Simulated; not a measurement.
Input file for the program:

Input:
```yaml
crystal:
  lattice:
    - [3.1458297549, 0.0, 0.0]
    - [-1.5729148775, 2.7243684837, 0.0]
    - [0.0, 0.0, 7.3827587112]
  atoms:
    - { symbol: Pr, position: [0.0, 0.7922980718, 0.8333333333] }
    - { symbol: Pr, position: [0.2077019282, 0.2077019282, 0.5] }
    - { symbol: Pr, position: [0.7922980718, 0.0, 0.1666666667] }
kpoints:
  mp_grid: { grid: [15, 15, 6] }
basis: { xc_grid: 2 }
hamiltonian:
  xc: lda
  pseudopotentials: { kind: paw }
magnetization: { spin_polarized: true }
scf:
  occupations: { method: gaussian, width: 0.1 }
relax:
  f_tol: 0.01
  max_steps: 60
  cell: { stress_tol: 0.008 }
output: { eigenvalues: true, populations: true }
```

Output (shortened):

```
Pr: projections on atomic orbitals take those of the free atom [Kr 4d10] 4f3 5s2 5p6 5d0 6s2, of charge +0.00 (hamiltonian.pseudopotentials.projection_atoms) …
Pseudopotential: Pr, paw, valence charge 13
Functional definition: SPW92
Crystal: 3 atoms, lattice volume = 63.273 Å³
Basis set: ecut = 420 eV, 1249 PW (Γ), exchange–correlation on 48×48×100 points (8 copies of the dense FFT grid, shifted against one another)
Bands: 45, of which v1, the nominal top of the filled ones, is band 20 counted from 1 (19 counted from 0)
Symmetry: 6 space group operations
Space group: P3221 (ITA 154), of the structure as read, at distance tolerance 4.0e-5 Å
k-points: 146 of 1350 (time reversal used)
Starting moments: on 3 of 3 sites
Mixer restart at iter 1: flushing history
spin=Collinear: Kerker preconditioning applied to the charge; magnetization (m = ρ↑ − ρ↓) channel mixes plain (no charge-response kernel on spin).
SCF 1 converged in 11 iterations: F = -20256.514077 eV  dr2 = 3.21e-9
relax step   1: F+E_penalty+E_count = -20256.51407669 eV  Δ(F+E_penalty+E_count) = +0.000e0 eV  max|allowed force component| = 2.636e-3 eV/Å  Δτ_max = 0.0000 Å  P = -0.013 GPa  Ω = 63.273 Å³  (11 SCF iters, dr2 threshold 1.00e-7 eV, accepted)
Crystal: 3 atoms, lattice volume = 63.236 Å³
Basis set: ecut = 420 eV, 1237 PW (Γ), exchange–correlation on 48×48×100 points (8 copies of the dense FFT grid, shifted against one another)
Starting moments: on 3 of 3 sites; this step starts from the density that it was given
spin=Collinear: Kerker preconditioning applied to the charge; magnetization (m = ρ↑ − ρ↓) channel mixes plain (no charge-response kernel on spin).
SCF 2 converged in 8 iterations: F = -20256.514106 eV  dr2 = 7.32e-11
relax step   2: F+E_penalty+E_count = -20256.51410614 eV  Δ(F+E_penalty+E_count) = -2.945e-5 eV  max|allowed force component| = 2.091e-3 eV/Å  Δτ_max = 0.0024 Å  P = +0.025 GPa  Ω = 63.236 Å³  energy of the carried Pulay correction = +2.121e-5 eV  (8 SCF …
Crystal: 3 atoms, lattice volume = 63.266 Å³
spin=Collinear: Kerker preconditioning applied to the charge; magnetization (m = ρ↑ − ρ↓) channel mixes plain (no charge-response kernel on spin).
SCF 3 converged in 8 iterations: F = -20256.514092 eV  dr2 = 3.66e-11
relax step   3: F+E_penalty+E_count = -20256.51409184 eV  Δ(F+E_penalty+E_count) = +1.430e-5 eV  max|allowed force component| = 2.387e-4 eV/Å  Δτ_max = 0.0009 Å  P = +0.002 GPa  Ω = 63.266 Å³  energy of the carried Pulay correction = +1.408e-6 eV  (8 SCF …
Crystal: 3 atoms, lattice volume = 63.266 Å³
spin=Collinear: Kerker preconditioning applied to the charge; magnetization (m = ρ↑ − ρ↓) channel mixes plain (no charge-response kernel on spin).
SCF 4 converged in 6 iterations: F = -20256.514093 eV  dr2 = 7.09e-14
relax step   4: F+E_penalty+E_count = -20256.51409274 eV  Δ(F+E_penalty+E_count) = -8.958e-7 eV  max|allowed force component| = 2.318e-4 eV/Å  Δτ_max = 0.0000 Å  P = +0.002 GPa  Ω = 63.266 Å³  stress off target by 5.65e-3 GPa  SCF on the basis re-selected at …
the relaxation's final electronic state is not compared with the one that a single-point calculation of its input finds at the relaxed geometry …
SCF converged after 6 iterations
Stability not checked: this state was not tested for a lower state beside it, because too few of the mixer's solves of this state at the end of the SCF gave a …
Magnetization: 5.0686 μB (22.0343 up, 16.9657 down)
Absolute magnetization: 5.0686 μB (∫|ρ↑−ρ↓|, with the PAW one-centre terms)
Spin contamination: 0.0410 ħ² per cell (⟨S²⟩ above its minimum at these occupations)
Per-site moments (μB) at R_I (Å): [(1.5172831204285586, 1.11728507990301), (1.517283120428559, 1.1172850799030096), (1.5172831204285586, 1.1172850799030096)]
Free energy (F): -20256.514093 eV
Harris-Foulkes:  -20256.514093 eV  (|F-HF|=0.00e0)
Internal energy: -20256.441240 eV  (E = F + TS)
E sigma→0 (E₀):  -20256.477666 eV
Entropy (-TS):   -0.072853 eV (-24.284 meV/atom)
Fermi energy:    19.997184 eV
--- Per-component energies (eV) ---
  E_band       = 241.091317
  E_kinetic    = 1076.232048
  E_local      = -1059.164829  (includes V_loc(G=0)·N_el)
  E_nonlocal   = 184.568650
  E_hartree    = 403.801409
  E_xc         = -683.407281
  E_vxc        = -758.271120  (∫ρ·V_xc dr)
  E_paw        = -16383.063221  (= ΣΔE_a)
  E_vpaw       = -9.876260  (= ΣTr[D̂ρ^β])
  E_aug_tail   =  0.000000  (compensation charges beyond the density's cutoff)
  E_ewald      = -3797.119494
  E_core_change = 1.711478  (= ΣΔE_core)
  E_smearing   = -0.072853  (= −TS)
  E_closure    = 0.000000  (closes the sum)
  Σ components = -20256.514093   (vs F -20256.514093, Δ=0.00e0)
--- Forces (eV/Å), atoms counted from 1 ---
  atom   1  Pr    -0.00011590     0.00020074     0.00000000
  atom   2  Pr    -0.00011590    -0.00020074     0.00000000
  atom   3  Pr     0.00023179     0.00000000     0.00000000
  max |Σ_I F_I| component: 9.25e-17 eV/Å
--- Stress (GPa, compression-positive) ---
        0.005649       0.000000       0.000000
        0.000000       0.005649       0.000000
        0.000000       0.000000      -0.004776
  P = ⅓ Tr σ = 0.0022 GPa (0.022 kbar)
--- Band table (eV; the first three rows and the last of 292) ---
  k-point 0 ↑: bands = ["-16.6194", "-15.6415", "-15.6415", "0.3650", "0.3650", "3.4714", "3.7267", "3.7267", "3.9825", "4.0642", "4.0642", "5.1279", "17.4743", "17.9682", "17.9682", "19.3302", "19.4538", "19.4538", "19.6428", "19.6428", "19.6737", "19.8928", …
  k-point 1 ↑: bands = ["-16.5843", "-15.8757", "-15.4393", "-0.2831", "1.1802", "3.4501", "3.6766", "3.7871", "3.9667", "4.0243", "4.1071", "4.9419", "17.5934", "17.9768", "17.9828", "19.3020", "19.4146", "19.4956", "19.5672", "19.6623", "19.6999", …
  k-point 2 ↑: bands = ["-16.4815", "-16.1104", "-15.3012", "-0.6997", "2.0689", "3.3244", "3.6442", "3.8403", "3.9230", "4.0258", "4.1375", "4.5027", "17.8337", "17.9997", "18.0056", "19.2854", "19.3853", "19.4608", "19.5469", "19.6320", "19.7380", …
  k-point 145 ↓: bands = ["-14.8667", "-14.8667", "-14.1510", "0.6137", "1.2988", "1.2988", "2.1863", "2.2396", "2.5391", "2.5391", "4.4996", "4.4996", "18.2840", "18.2840", "19.9860", "20.1779", "20.1779", "20.4266", "20.7378", "20.7378", "20.7481", …
--- Relaxed structure (3 steps of the walk, 3 accepted, 1 SCFs on fresh bases) ---
  F+E_penalty+E_count = -20256.51409274 eV   max|allowed force component| = 2.318e-4 eV/Å   (the final SCF, on the basis selected at the relaxed cell)
  cell:  # Å, volume = 63.2662 Å³
    - [3.146574936410712, 2.8874274738632403e-11, 0.0]
    - [-1.573287468230362, 2.725013829828644, 0.0]
    - [0.0, 0.0, 7.378441303313832]
  atoms:
    - { symbol: Pr, position: [0.0, 0.7918184043627643, 0.8333333333333333] }
    - { symbol: Pr, position: [0.20818159563723582, 0.20818159563723582, 0.49999999999999994] }
    - { symbol: Pr, position: [0.7918184043627644, 0.0, 0.16666666666666666] }
--- Löwdin populations: 3 sites ---
  site symbol       q [e]    m [muB]
     0     Pr     12.9748     1.6833
     1     Pr     12.9748     1.6833
     2     Pr     12.9748     1.6833
  spilling = 0.001935 (of n_electrons = 39.000000)
```

Cost: very roughly 6 core-minutes on shared cores.

Space group P3_221. The first step of the workflow began from a Materials Project structure, measured or hypothetical; the Crystallography Open Database copy checked does not list it. It is not the phase usual at ambient conditions (space group No. 194). The LDA relaxation kept the symmetry of its start; its stability against distortions is not shown here. The run started spin-polarised, with a moment on each Pr site (left out of the input above), and ended ferromagnetic, the only order run, not a proven ground state. Caveat: open 4f shells can settle in a state that is not the lowest. No Hubbard U is applied, so LDA lets the 4f electrons take part in bonding; in praseodymium at ambient conditions they are localized, and the relaxed volume here is far too small for that metal. Spin–orbit coupling is left out wherever it is not named.

Potentials: the later of the program's two PAW sets.

The program is a plane-wave DFT code.
